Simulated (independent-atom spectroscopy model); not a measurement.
## Data sheet for LaGeIr from an independent-atom model

Density 9.843 g/cm³ (from a DFT-relaxed cell); formula mass 404 g/mol; mass fractions La 34.4 %, Ge 18.0 %, Ir 47.6 %.

**Ion backscattering.** Simulated ion backscattering from a thin film (Rutherford cross sections with L'Ecuyer screening, mean atomic weights, no energy loss or resonances); ideal resolution, and atoms about as light as the ion give no peak.

Conditions: 3 MeV ⁷Li ions, scattering angle 170°.

```
energy (keV)  assignment  relative intensity  kinematic factor  cross section (b/sr)
        2042          Ge                17.2            0.6807                  1.32
        2455          La                55.0            0.8182                  4.21
        2595          Ir               100.0            0.8651                  7.65
```

**Neutron scattering length density.** Computed from tabulated neutron scattering lengths and cross sections; absorption goes as the wavelength, and magnetic scattering is left out. The compound holds a resonant absorber, so the scattering length and the 1/v rule are uncertain.

Wavelength 2.36 Å.

| Quantity | Value |
| --- | --- |
| Scattering length density | 3.97 × 10⁻⁶ Å⁻² |
| Absorption coefficient | 8.41 cm⁻¹ |
| Incoherent coefficient | 0.0192 cm⁻¹ |
| N × coherent cross section (no crystal structure) | 0.456 cm⁻¹ |
| 1/e length, absorption and incoherent | 1.19 mm |
| X-ray scattering length density at Cu Kα (rₑNΣf₁, Henke) | 65.9 × 10⁻⁶ Å⁻² |
